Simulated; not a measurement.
input.yaml:

```yaml
crystal:
  lattice:
    - [-2.0222620382, 2.0222620382, 4.0714159583]
    - [2.0222620382, -2.0222620382, 4.0714159583]
    - [2.0222620382, 2.0222620382, -4.0714159583]
  atoms:
    - { symbol: Pa, position: [0.0, 0.0, 0.0], spin: 0.05 }
    - { symbol: Ir, position: [0.5, 0.5, 0.0] }
    - { symbol: Ir, position: [0.75, 0.25, 0.5] }
    - { symbol: Ir, position: [0.25, 0.75, 0.5] }
basis:
  ecutwfc: 420
  ecutrho_ratio: 4
kpoints:
  mp_grid: { grid: [6, 6, 6] }
hamiltonian:
  xc: pbesol
scf:
  occupations: { method: gaussian, width: 0.05 }
output:
  forces: true
  stress: true
  eigenvalues: true
  populations: true
magnetization:
  spin_polarized: true
relax:
  f_tol: 0.01
  max_steps: 40
  cell: { stress_tol: 0.1, fix: [volume] }
```

The start was a prototype's sites filled with these elements. The Crystallography Open Database lists the compound in space group Pm-3m, so this is a trial structure.

Q: Predict the main results.

A: Energy lowered by 0.1 meV/atom, pressure 0.1 GPa, gap on the mesh zero (metallic), no spin moment left (PBEsol, scalar-relativistic).

Output, machine lines left out:

```
band count auto-derived: 42 (N_el = 64.0; filled up to band 32; 39 by the electrons, moments and atoms)
Pseudopotentials: kind: paw
Pseudopotential: Pa, paw, valence charge 13, recommended cutoff 420 eV (normal), Pa.paw
Pseudopotential: Ir, paw, valence charge 17, recommended cutoff 420 eV (normal), Ir.paw
Crystal: 4 atoms, lattice volume = 66.601 Å³
Basis set: ecut = 420 eV, 1329 PW (Γ), exchange–correlation on 72×72×72 points (8 copies of the dense FFT grid, shifted against one another)
Bands: 42, of which v1, the nominal top of the filled ones, is band 32 counted from 1 (31 counted from 0)
Symmetry: 16 space group operations
Space group: I4/mmm (ITA 139), of the structure as read, at distance tolerance 4.1e-5 Å
Magnetic group: BNS 139.531 (UNI 1191), of the structure as read, at distance tolerance 4.1e-5 Å
k-points: 30 of 216
Initial density: superposition of atomic densities (chi_scale 0.1, normalization cell, long waves kept (reshape's long-wave potential 0.00 eV rms))
Starting moments: Σ|m| = 0.05 μB on 1 of 4 sites
Initial wavefunctions: pseudopotential atomic-orbital guess
Functional: x = pbesol(κ = 0.804, μ = 0.12346), c = pbesol(β = 0.046)
```

```
SCF iter   1: F=—  HF=-48867.722607 eV  |F-HF|=—  |Δ(HF+E_count)|=         —  Δρ=5.69e-2 (↑5.69e-2 ↓5.19e-2)  dr2=5.80e0  dr2_m=7.61e-1  M=0.096 μB ∫|m|=0.153 μB  β_m=0.30  ethr=3.10e-3  ⟨swp⟩=5.6  Hψ=8084  notcnv=0
Mixer restart at iter 1: flushing history
SCF iter   2: F=—  HF=-48866.727460 eV  |F-HF|=—  |Δ(HF+E_count)|=   9.95e-1  Δρ=3.82e-2 (↑3.82e-2 ↓3.20e-2)  dr2=1.86e0  dr2_m=3.89e-1  M=0.044 μB ∫|m|=0.123 μB  β_m=0.54  ethr=3.10e-3  ⟨swp⟩=2.6  Hψ=4050  notcnv=0  defer=88
SCF iter   3: F=—  HF=-48866.184779 eV  |F-HF|=—  |Δ(HF+E_count)|=   5.43e-1  Δρ=9.00e-3 (↑9.00e-3 ↓5.56e-3)  dr2=6.50e-2  dr2_m=1.80e-2  M=0.010 μB ∫|m|=0.057 μB  β_m=0.67  ethr=2.91e-3  ⟨swp⟩=2.0  Hψ=3952  notcnv=0  defer=90
SCF iter   4: F=—  HF=-48866.170290 eV  |F-HF|=—  |Δ(HF+E_count)|=   1.45e-2  Δρ=2.96e-3 (↑2.96e-3 ↓2.52e-3)  dr2=2.06e-2  dr2_m=1.38e-3  M=-0.001 μB ∫|m|=0.028 μB  β_m=0.70  ethr=1.01e-4  ⟨swp⟩=2.5  Hψ=4676  notcnv=0  defer=86
SCF iter   5: F=—  HF=-48866.166766 eV  |F-HF|=—  |Δ(HF+E_count)|=   3.52e-3  Δρ=7.82e-4 (↑6.17e-4 ↓7.82e-4)  dr2=2.28e-3  dr2_m=1.41e-5  M=-0.004 μB ∫|m|=0.013 μB  β_m=0.85  ethr=3.21e-5  ⟨swp⟩=2.1  Hψ=3761  notcnv=0  defer=86
SCF iter   6: F=—  HF=-48866.167606 eV  |F-HF|=—  |Δ(HF+E_count)|=   8.40e-4  Δρ=3.71e-4 (↑3.71e-4 ↓3.19e-4)  dr2=4.95e-4  dr2_m=3.27e-6  M=-0.005 μB ∫|m|=0.006 μB  β_m=0.92  ethr=3.56e-6  ⟨swp⟩=2.0  Hψ=3981  notcnv=0  defer=86
SCF iter   7: F=—  HF=-48866.167627 eV  |F-HF|=—  |Δ(HF+E_count)|=   2.11e-5  Δρ=1.12e-4 (↑8.89e-5 ↓1.12e-4)  dr2=5.44e-5  dr2_m=4.38e-7  M=-0.002 μB ∫|m|=0.003 μB  β_m=0.96  ethr=7.73e-7  ⟨swp⟩=2.0  Hψ=4137  notcnv=0  defer=86
SCF iter   8: F=—  HF=-48866.167611 eV  |F-HF|=—  |Δ(HF+E_count)|=   1.64e-5  Δρ=5.91e-5 (↑5.91e-5 ↓4.67e-5)  dr2=9.74e-6  dr2_m=9.76e-8  M=-0.001 μB ∫|m|=0.001 μB  β_m=0.98  ethr=8.51e-8  ⟨swp⟩=2.0  Hψ=3712  notcnv=0  defer=86
SCF iter   9: F=—  HF=-48866.167628 eV  |F-HF|=—  |Δ(HF+E_count)|=   1.69e-5  Δρ=2.51e-5 (↑2.51e-5 ↓2.34e-5)  dr2=2.06e-6  dr2_m=4.68e-8  M=-0.001 μB ∫|m|=0.001 μB  β_m=0.99  ethr=1.52e-8  ⟨swp⟩=2.0  Hψ=3716  notcnv=0  defer=86
...
SCF 1 converged in 13 iterations: F = -48866.167630 eV  dr2 = 8.45e-11
SCF 2 converged in 7 iterations: F = -48866.167302 eV  dr2 = 2.81e-9
SCF 3 converged in 10 iterations: F = -48866.167913 eV  dr2 = 2.81e-11
...
SCF iter   2: F=—  HF=-48866.167923 eV  |F-HF|=—  |Δ(HF+E_count)|=   1.45e-6  Δρ=3.64e-6 (↑3.64e-6 ↓3.64e-6)  dr2=1.02e-9  dr2_m=3.90e-15  M=0.000 μB ∫|m|=0.000 μB  β_m=0.64  ethr=1.14e-11  ⟨swp⟩=3.0  Hψ=5168  notcnv=0
SCF iter   3: F=—  HF=-48866.167923 eV  |F-HF|=—  |Δ(HF+E_count)|=   1.26e-8  Δρ=3.19e-7 (↑3.19e-7 ↓3.19e-7)  dr2=1.33e-10  dr2_m=6.34e-16  M=0.000 μB ∫|m|=0.000 μB  β_m=0.62  ethr=1.59e-12  ⟨swp⟩=2.3  Hψ=3349  notcnv=0
SCF iter   4: F=-48866.167923 eV  HF=-48866.167923 eV  |F-HF|=2.18e-11  |Δ(HF+E_count)|=  5.82e-11  Δρ=1.04e-7 (↑1.04e-7 ↓1.04e-7)  dr2=2.92e-11  dr2_m=3.64e-16  M=0.000 μB ∫|m|=0.000 μB  ethr=1.00e-12  ⟨swp⟩=2.4  Hψ=7036  notcnv=0
SCF 4 converged in 4 iterations: F = -48866.167923 eV  dr2 = 2.92e-11
```

```
SCF converged after 4 iterations
Magnetization: 0.0000 μB (32.0000 up, 32.0000 down)
Absolute magnetization: 0.0000 μB (∫|ρ↑−ρ↓|, with the PAW one-centre terms)
Per-site moments (μB) at R_I (Å): [(0.00000, 1.18092), (0.00000, 1.18092), (0.00000, 1.18092), (0.00000, 1.18092)]
Free energy (F): -48866.167923 eV
E sigma→0 (E₀):  -48866.164636 eV
Entropy (-TS):   -0.006574 eV (-1.644 meV/atom)
Fermi energy:    23.408117 eV
--- Forces (eV/Å), atoms counted from 1 ---
  atom   1  Pa     0.00000000     0.00000000     0.00000000
  atom   2  Ir     0.00000000     0.00000000     0.00000000
  atom   3  Ir     0.00000000     0.00000000     0.00000000
  atom   4  Ir     0.00000000     0.00000000     0.00000000
--- Stress (GPa, compression-positive) ---
        0.058473       0.000000       0.000000
        0.000000       0.058473       0.000000
        0.000000       0.000000       0.044893
  P = ⅓ Tr σ = 0.0539 GPa (0.539 kbar)
--- Relaxed structure (3 steps of the walk, 2 accepted, 1 SCFs on fresh bases) ---
  F+E_penalty+E_count = -48866.16792293 eV   max|allowed force component| = 3.643e-17 eV/Å   (the final SCF, on the basis selected at the relaxed cell)
  cell:  # Å, volume = 66.6009 Å³
    - [-2.02433, 2.02433, 4.06309]
    - [2.02433, -2.02433, 4.06309]
    - [2.02433, 2.02433, -4.06309]
  atoms:
    - { symbol: Pa, position: [0.00000, 0.00000, 0.00000] }
    - { symbol: Ir, position: [0.50000, 0.50000, 0.00000] }
    - { symbol: Ir, position: [0.75, 0.25000, 0.5] }
    - { symbol: Ir, position: [0.25000, 0.75, 0.5] }
--- Löwdin populations: 4 sites ---
  site symbol       q [e]    m [muB]
     0     Pa     14.1871     0.0000
     1     Ir     16.4994     0.0000
     2     Ir     16.4938     0.0000
     3     Ir     16.4938     0.0000
```

It took roughly 50 core-seconds on a shared host.

Total energies depend on the potentials used, so only differences within one code and one set of settings carry meaning.

These numbers lack spin–orbit coupling. The starting moments died out; a magnetic state reached from other starts isn't excluded. The k-mesh is coarse, so small energy differences aren't converged.
